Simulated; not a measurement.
Formation energies at 0 K from DFT-PBEsol with PAW potentials, against the elements in the same set-up, with no fitted corrections:

```csv
phase,ΔH_f (eV/atom)
"Sn3Pd, Cu3Au type",-0.045
"SnPd, Pnma (Sn on 4c, Pd on 4c)",-0.563
"Sn4Pd, Ccce (Sn on 16i, Pd on 4b)",-0.274
```

Q: Is SnPd3, Cu3Au type stable against these phases and the elements? Estimate its formation energy too.

A: Its ΔH_f is -0.540 eV/atom. The lowest competing mixture is 0.50 SnPd + 0.50 Pd (fractions of atoms) at -0.282 eV/atom, so it lies 259 meV/atom below it and is stable within this set. The full set behind this holds at least three quarters of the ordered compounds of these elements in the selection from the Crystallography Open Database that was checked; others could change the result.

Standing as an ambient phase not checked: SnPd3, Cu3Au type; Sn3Pd, Cu3Au type; SnPd, Pnma (Sn on 4c, Pd on 4c); Sn4Pd, Ccce (Sn on 16i, Pd on 4b). Unstable at this level: Sn3Pd, Cu3Au type. All cells were relaxed under the symmetry of their starts (and spin orders); stability against distortions was not tested throughout. Rows with no word on spin ran without spin polarisation. Scalar-relativistic: spin–orbit coupling is off unless named, which matters more the heavier the elements.

Potentials: the later of the program's two PAW sets.

Formation energies count from the lowest solids of the elements computed at the same level, not from gases.
